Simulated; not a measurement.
Here is the system:

Nb:
```xyz
1
Lattice="2.3469 1.3550 0.9181 -2.3469 1.3550 0.9181 0.0000 -2.7099 0.9181" Properties=species:S:1:pos:R:3 pbc="T T T"
Nb     0.0000     0.0000     0.0000
```

This is the PBEsol-relaxed structure. Cartesian axes are those of the cell as given.

**Question.** All from PBEsol (plane waves, PAW), unless another level is named. Give the bulk modulus (Birch–Murnaghan fit).

**Answer.** 180 GPa.

**Question.** Next, the elastic constants (relaxed ions, GPa)?

**Answer.** C11 = 224, C12 = 145, C13 = 169, C14 = -20.8, C33 = 221, C44 = 40.1.

Space group R-3m (nearly bcc (W type)). The cell lies within 0.15 Å of space group Im-3m (bcc (W type)), and real niobium is bcc: the rhombohedral distortion is probably an artefact of the k-mesh and smearing of the relaxation. The elastic constants are those of this distorted cell with z along the threefold axis, not the cubic C11, C12 and C44 of bcc niobium. The cell was relaxed with PBEsol under the symmetry of its start. The run is not spin-polarised. As this level gives no gap, shear constants depend on the k-mesh and smearing (Fermi–Dirac, 0.1 eV here). On the denser mesh and wider smearing of the elastic run this cell carries a stress of 1.1 GPa.

Potentials: the earlier of the program's two PAW sets. The files were generated under PBE; for other functionals the program regenerates the frozen cores, and for LDA and PBEsol the local potential too.
